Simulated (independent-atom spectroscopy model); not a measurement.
Calculated for a thin film: kinematic factor at the mean atomic weight, Rutherford cross section in the laboratory frame with L'Ecuyer screening, area = atoms × cross section. Energy loss, isotope splitting and nuclear resonances are left out, resolution is ideal, and atoms about as light as the ion give no peak. Conditions: 1.5 MeV ⁴He ions, scattering angle 150°.

Question: Which composition gives this spectrum?

```tsv
energy (keV)	relative intensity
577	36.9
923	42.3
1162	100.0
```

In this model the signal per atom, relative to the largest, is 0.0739 for the peak at 577, 0.282 for the peak at 923, 1.00 for the peak at 1162.

A. Ni₄P₂O₉
B. NiP₃O₉
C. Ni₃P₂O₈
D. Ni₂P₃O₁₀

Answer: D. Assignments: 577 O, 923 P, 1162 Ni. Intensity over signal per atom gives O 36.9/0.0739 ≈ 500, P 42.3/0.282 ≈ 150, Ni 100.0/1.00 ≈ 100, in the ratio 10 : 3 : 2.
